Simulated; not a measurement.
GeS₂:
```xyz
3
Lattice="1.7229 0.9947 7.1394 -1.7229 0.9947 7.1394 0.0000 -1.9894 7.1394" Properties=species:S:1:pos:R:3 pbc="T T T"
Ge     0.0000     0.0000     0.0000
S      0.0000     0.0000     5.7432
S      0.0000     0.0000    15.6750
```

Relaxed with PBE. Special points in fractions of this cell's reciprocal vectors: Γ (0.000, 0.000, 0.000); T (0.500, 0.500, 0.500); H2 (0.820, 0.180, 0.500); H0 (0.500, -0.180, 0.180); L (0.500, 0.000, 0.000); S0 (0.340, -0.340, 0.000); S2 (0.660, 0.000, 0.340); F (0.500, 0.000, 0.500).

### Question
List the band energies nearest the valence-band maximum at these points for plane-wave PAW PBE.

### Answer
In eV from the valence-band maximum; about four levels below and three above (degenerate sets whole), none deeper than 8.9 eV; points with the same levels are listed once.

| k | below | above |
|---|---|---|
| Γ | -0.55 -0.55 -0.20 -0.20 | 2.02 4.00 4.87 4.87 |
| T | -0.55 -0.55 -0.20 -0.20 | 2.43 4.00 4.87 4.87 |
| H2 | -4.26 -3.85 -0.98 -0.88 | 2.10 5.77 6.39 |
| L | -2.73 -2.49 -0.93 -0.44 | 0.79 4.74 6.24 |
| S0 | -4.31 -4.31 -3.90 -0.96 -0.91 | 2.10 5.90 6.27 |
| F | -2.73 -2.46 -0.73 -0.42 | 0.67 4.82 5.79 |

Space group R-3m. The cell is a constructed one: a structure type filled with these elements; neither database checked (COD, Materials Project) lists it. COD files the formula under space group No. 14, 43, 82, 122, 217, so this cell is another polymorph or a model. Its standing as an ambient phase is unchecked. The cell was relaxed with PBE under the symmetry of its start; whether a distortion lowers the energy is not shown. A crystal of weakly bound layers computed without a dispersion correction: the cell and the soft elastic constants depend strongly on that. Scalar-relativistic: spin–orbit coupling is off unless named, which matters more the heavier the elements.

Potentials: the later of the program's two PAW sets.
